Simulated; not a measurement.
Rb₂S:
Space group Fm-3m (No. 225); a = b = c = 7.770 Å, α = β = γ = 90.00°

```csv
atom,site,symmetry,x,y,z
Rb,8c,-43m,0.2500,0.2500,0.2500
S,4a,m-3m,0.0000,0.0000,0.0000
```
(The calculation used a cell of 3 atoms; values per cell refer to that cell.)

Relaxed with r²SCAN.

### Question
Tabulate the valence density and the electron localisation function along the shortest Rb–S contact (3.36 Å), the unnamed program at the r²SCAN level (PAW).

### Answer


| distance from Rb (Å) | density (e/Å³) | ELF |
|---|---|---|
| 0.34 | 1.86 | 0.36 |
| 0.50 | 2.12 | 0.72 |
| 0.67 | 1.73 | 0.85 |
| 0.84 | 1.09 | 0.86 |
| 1.01 | 0.57 | 0.79 |
| 1.18 | 0.27 | 0.52 |
| 1.35 | 0.14 | 0.14 |
| 1.51 | 0.09 | 0.05 |
| 1.68 | 0.09 | 0.10 |
| 1.85 | 0.13 | 0.37 |
| 2.02 | 0.20 | 0.68 |
| 2.19 | 0.32 | 0.81 |
| 2.36 | 0.51 | 0.85 |
| 2.52 | 0.80 | 0.86 |
| 2.69 | 1.06 | 0.82 |
| 2.86 | 1.09 | 0.65 |
| 3.03 | 0.73 | 0.23 |

The density is the valence pseudo-density with augmentation charge, so density and ELF within about 1 Å of a nucleus are not all-electron values.

The workflow started from a Materials Project entry (that database holds measured and hypothetical structures alike); the Crystallography Open Database files this formula in space group No. 225, but the cells were not matched. Whether it is the stable phase at ambient conditions was not checked. Symmetry was held in the r²SCAN relaxation; its stability against distortions is not shown here.

Potentials: the later of the program's two PAW sets.
